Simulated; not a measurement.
**Energy landscape of Pd**

3 relaxations of Pd ended in 3 distinct structures. Calculation: r2SCAN (plane waves to 500 eV, PAW, scalar-relativistic).

| # | space group | Pearson | type | E − E(lowest) (eV/atom) | V (Å³/atom) | coordination | runs ending here |
|---|---|---|---|---|---|---|---|
| 1 | Fm-3m | cF4 | fcc (Cu type) | 0.00 | 14.96 | Pd 12 (cuboctahedral) | 1 |
| 2 | P6₃/mmc | hP2 | hcp (Mg type) | 0.03 | 15.03 | Pd 12 (anticuboctahedral) | 1 |
| 3 | Im-3m | cI2 | bcc (W type) | 0.04 | 15.07 | Pd 8 (cubic)+6 | 1 |

Coordination numbers (neighbours up to the widest gap in distance over summed covalent radii, below 1.35; n+m marks a second, longer set). All are gapless at this level. Fm-3m, cF4, fcc (Cu type) is the lowest of the structures calculated here.

Space group Fm-3m (No. 225); a = b = c = 3.911 Å, α = β = γ = 90.00°

```csv
atom,site,symmetry,x,y,z
Pd,4a,m-3m,0.0000,0.0000,0.0000
```
(The calculation used a cell of 1 atom; values per cell refer to that cell.)

Each run could gain symmetry but not lose that of its start, so entries can be saddle points. From databases, or of a type measured for this composition: Fm-3m, cF4, fcc (Cu type); the others are generated cells (placed on structure types, drawn at random, substituted or restacked) that were not matched to a known phase here. Static energies at zero pressure. Each cell has its own k-point mesh; energy differences are given only to the digits this allows. The energies are from runs without spin polarisation, so they hold for non-magnetic Pd; r2SCAN tends to overstate magnetism in metals and could favour a ferromagnetic state if spin were allowed.
